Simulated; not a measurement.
## CsAgF$_{3}$: vacancy hop by nudged elastic band

The command:

```bash
dft run input.yaml --threads 4 --pin off --max-ram 8192MiB --backend cpu --events-out ev --progress --plain --runs-dir out
```

The input file (plane waves):

```yaml
crystal:
  lattice:
    - [-3.219156, 3.219156, 4.226723]
    - [3.219156, -3.219156, 4.226723]
    - [6.438312, 6.438312, -8.453446]
  atoms:
    - { symbol: F, position: [0.23068517, 0.27009475, 0.24960886] }
    - { symbol: F, position: [0.27346532, 0.76717941, 0.02196461] }
    - { symbol: F, position: [0.77504219, 0.72823779, 0.25115328] }
    - { symbol: Ag, position: [0.50011177, -0.00056765, 0.24909451] }
    - { symbol: Ag, position: [-0.00264798, 0.50037043, 0.24875541] }
    - { symbol: Cs, position: [0.25182932, 0.24723422, -0.00145417] }
    - { symbol: Cs, position: [0.74991118, 0.75104565, 0.00100996] }
    - { symbol: F, position: [0.75132145, 0.24946602, 0.24978698] }
    - { symbol: F, position: [0.23990379, 0.7459371, 0.24865146] }
    - { symbol: F, position: [0.7205928, 0.22141555, 0.97805986] }
    - { symbol: F, position: [0.22584063, 0.26640753, 0.74441131] }
    - { symbol: F, position: [0.2699551, 0.76651532, 0.52006529] }
    - { symbol: F, position: [0.77574561, 0.72539219, 0.74868715] }
    - { symbol: Ag, position: [0.50062441, -0.00045068, 0.74980665] }
    - { symbol: Ag, position: [0.00089677, 0.50159058, 0.75435112] }
    - { symbol: Cs, position: [0.25004952, 0.24842258, 0.49895286] }
    - { symbol: Cs, position: [0.75002468, 0.75203179, 0.50004129] }
    - { symbol: F, position: [0.75065998, 0.24737491, 0.74894702] }
    - { symbol: F, position: [0.25411443, 0.75475071, 0.75221749] }
kpoints:
  mp_grid: { grid: [3, 3, 2] }
magnetization:
  spin_polarized: false
scf:
  occupations: { method: fermi_dirac, width: 0.05 }
hamiltonian:
  pseudopotentials: { kind: paw }
  xc: pbe
basis:
  ecutwfc: 420
neb:
  images: 3
  relax_end_points: true
  climbing: true
  f_tol: 0.05
  max_iterations: 40
  order_check: false
  final_atoms:
    - { symbol: F, position: [0.23068517, 0.27009475, 0.24960886] }
    - { symbol: F, position: [0.27346532, 0.76717941, 0.02196461] }
    - { symbol: F, position: [0.73227126, 1.23277123, 0.47881643] }
    - { symbol: Ag, position: [0.50011177, -0.00056765, 0.24909451] }
    - { symbol: Ag, position: [-0.00264798, 0.50037043, 0.24875541] }
    - { symbol: Cs, position: [0.25182932, 0.24723422, -0.00145417] }
    - { symbol: Cs, position: [0.74991118, 0.75104565, 0.00100996] }
    - { symbol: F, position: [0.75132145, 0.24946602, 0.24978698] }
    - { symbol: F, position: [0.23990379, 0.7459371, 0.24865146] }
    - { symbol: F, position: [0.7205928, 0.22141555, 0.97805986] }
    - { symbol: F, position: [0.22584063, 0.26640753, 0.74441131] }
    - { symbol: F, position: [0.2699551, 0.76651532, 0.52006529] }
    - { symbol: F, position: [0.77574561, 0.72539219, 0.74868715] }
    - { symbol: Ag, position: [0.50062441, -0.00045068, 0.74980665] }
    - { symbol: Ag, position: [0.00089677, 0.50159058, 0.75435112] }
    - { symbol: Cs, position: [0.25004952, 0.24842258, 0.49895286] }
    - { symbol: Cs, position: [0.75002468, 0.75203179, 0.50004129] }
    - { symbol: F, position: [0.75065998, 0.24737491, 0.74894702] }
    - { symbol: F, position: [0.25411443, 0.75475071, 0.75221749] }
```

Origin of the cell: a database entry, scaled a little.

The cell is 1×1×2 cells of CsAgF3 with one F taken out; atom 3 (F) hops into the empty site, 3.24 Å away before the end points are relaxed. All atoms were shaken by about 0.02 Å first.

Output (shortened):

```
Warning: neb: disabling space-group detection — the band's intermediate images generally break the endpoint symmetry, so no spatial operation reduces the k-mesh or symmetrises the density, ex […]
Pseudopotentials: kind: paw
Pseudopotential: F, paw, valence charge 7, recommended cutoff 420 eV (normal), F.paw
Pseudopotential: Ag, paw, valence charge 19, recommended cutoff 420 eV (normal), Ag.paw
Pseudopotential: Cs, paw, valence charge 9, recommended cutoff 420 eV (normal), Cs.paw
Functional definition: PBE
  exchange = pbe_x(kappa = kappa, mu = beta*pi^2/3)
  correlation = pbe_c(beta = beta)
parallel-image band execution: 3 concurrent image workers
NEB image 0
Crystal: 19 atoms, lattice volume = 350.411 Å³
Basis set: ecut = 420 eV, 6891 PW (Γ), exchange–correlation on 90×90×180 points (8 copies of the dense FFT grid, shifted against one another)
[… 9 lines left out …]
Initial density: superposition of atomic densities (neutral atoms: chi_scale 0, normalization atom), corrected by the library's trained network
Functional: x = pbe(κ = 0.804, μ = 0.219515), c = pbe(β = 0.066725)
SCF iter   1: F=—  HF=-61941.221414 eV  Δρ=5.78e-3  dr2=1.71e-1  defer=68
SCF iter   2: F=—  HF=-61941.209489 eV  Δρ=3.39e-3  dr2=5.15e-2  defer=125
SCF iter   3: F=—  HF=-61941.211158 eV  Δρ=9.00e-4  dr2=3.84e-3  defer=125
[… 5 lines left out …]
SCF iter   9: F=—  HF=-61941.211033 eV  Δρ=2.06e-5  dr2=1.05e-6  defer=125
SCF iter  10: F=—  HF=-61941.211033 eV  Δρ=8.36e-6  dr2=1.89e-7  defer=125
SCF iter  11: F=-61941.211033 eV  HF=-61941.211033 eV  Δρ=3.78e-6  dr2=4.14e-8
NEB iter   1: max|band force component| = 1.833e1 eV/Å  barrier→ = 3.5186 eV  barrier← = 3.5745 eV  Δτ_max = 0.1989 Å  (59 SCF iters)
NEB iter   2: max|band force component| = 5.571e0 eV/Å  barrier→ = 1.1322 eV  barrier← = 1.1881 eV  Δτ_max = 0.1448 Å  (37 SCF iters)
NEB iter   3: max|band force component| = 2.712e0 eV/Å  barrier→ = 0.6991 eV  barrier← = 0.7550 eV  Δτ_max = 0.0814 Å  (34 SCF iters)
NEB iter   4: max|band force component| = 1.071e0 eV/Å  barrier→ = 0.5125 eV  barrier← = 0.5684 eV  Δτ_max = 0.0503 Å  (30 SCF iters)
NEB iter   5: max|band force component| = 3.315e-1 eV/Å  barrier→ = 0.4609 eV  barrier← = 0.5168 eV  CI = image 2  Δτ_max = 0.0569 Å  (30 SCF iters)
NEB iter   6: max|band force component| = 1.106e-1 eV/Å  barrier→ = 0.4519 eV  barrier← = 0.5078 eV  CI = image 2  Δτ_max = 0.0274 Å  (27 SCF iters)
NEB iter   7: max|band force component| = 8.188e-2 eV/Å  barrier→ = 0.4492 eV  barrier← = 0.5051 eV  CI = image 2  Δτ_max = 0.0232 Å  (25 SCF iters)
NEB iter   8: max|band force component| = 6.550e-2 eV/Å  barrier→ = 0.4476 eV  barrier← = 0.5035 eV  CI = image 2  Δτ_max = 0.0189 Å  (25 SCF iters)
NEB iter   9: max|band force component| = 3.155e-2 eV/Å  barrier→ = 0.4466 eV  barrier← = 0.5025 eV  CI = image 2  Δτ_max = 0.0000 Å  (24 SCF iters)
--- NEB band (5 images, 9 band iterations, 291 SCF iterations, 133 more in tests of the images' electronic states and relaxations of end points) ---
  forward barrier  = 0.446587 eV
  backward barrier = 0.502508 eV
  lagrangian_above_aufbau_ev (what the smearing adds, to first order; not taken off the barriers): saddle image -0.021427 eV, end points -0.029373 and -0.028149 eV
  climbing image's point = of an order that was not read
  energies are F+E_penalty+E_count in eV, relative to image 0
  image     s (Å)  Δ vs image 0  max|band force component| (eV/Å)
      0    0.0000      0.000000                                 —
      1    0.8429      0.160275                          1.623e-2
  *   2    1.6858      0.446587                          3.155e-2
      3    2.4527      0.152562                          1.484e-2
      4    3.2196     -0.055921                                 —
```

The converged band:

```json
{"image": "0", "path over all atoms (Å)": "0.00", "ΔF (eV)": "0.000", "F x": "1.77", "y": "1.64", "z (Å)": "4.22"}
{"image": "1", "path over all atoms (Å)": "0.84", "ΔF (eV)": "0.160", "F x": "2.40", "y": "1.82", "z (Å)": "4.22"}
{"image": "2", "path over all atoms (Å)": "1.69", "ΔF (eV)": "0.447", "F x": "3.21", "y": "2.00", "z (Å)": "4.22"}
{"image": "3", "path over all atoms (Å)": "2.45", "ΔF (eV)": "0.153", "F x": "3.95", "y": "1.89", "z (Å)": "4.22"}
{"image": "4", "path over all atoms (Å)": "3.22", "ΔF (eV)": "-0.056", "F x": "4.60", "y": "1.62", "z (Å)": "4.22"}
```

Highest image (2), forces in eV/Å:

```xyz
19
Lattice="-3.219 3.219 4.227 3.219 -3.219 4.227 6.438 6.438 -8.453" Properties=species:S:1:pos:R:3:forces:R:3 pbc="T T T" image=2
F     1.557    1.531   -0.004   -0.011   -0.007    0.000
F     1.612   -1.576    4.224   -0.001   -0.007    0.000
F     3.207    2.001    4.224    0.004   -0.029    0.000
Ag    0.054    3.137   -0.003    0.011    0.032    0.000
Ag    3.308   -0.077   -0.003   -0.002   -0.004    0.000
Cs    0.028   -0.067    2.070   -0.003    0.005   -0.001
Cs    0.027   -0.067    6.377   -0.003    0.005    0.001
F     0.083    3.134    2.116    0.000   -0.003   -0.001
F     3.303   -0.082    2.104    0.000   -0.003    0.000
F     5.091    8.013   -4.230    0.011    0.007    0.000
F     4.784    4.783   -4.231   -0.013    0.003    0.000
F     4.731    1.488   -0.003   -0.007   -0.006    0.000
F     4.809    4.906   -0.003    0.003   -0.010    0.000
Ag    3.206    6.424   -4.230    0.005    0.003    0.000
Ag    6.371    3.245   -4.230    0.004    0.002    0.000
Cs    3.158    3.364   -1.927    0.005    0.008    0.008
Cs    3.158    3.362    1.921    0.005    0.008   -0.007
F     3.128    6.423   -2.112   -0.005   -0.003    0.011
F     6.342    3.201   -2.122   -0.005   -0.003   -0.011
```

Barrier of this path: 0.45 eV forwards, 0.50 eV backwards, after 9 band iterations.

Caveats: no moments, though an odd count or open d shells may carry them; the k mesh is coarse if the cell is a metal; a small cell with a neutral vacancy and no spin, whose shape can make like sites unlike; the cell is held at a rescaled volume, and strain moves barriers; the hop was drawn among near neighbours and need not be the easiest path; few images and a loose tolerance, and neither the top nor the ends were tested for their order.

The run took 9.2 min on 4 threads of Arm Neoverse V2 (shared host), peak memory 2.2 GiB, from the program's own first density.
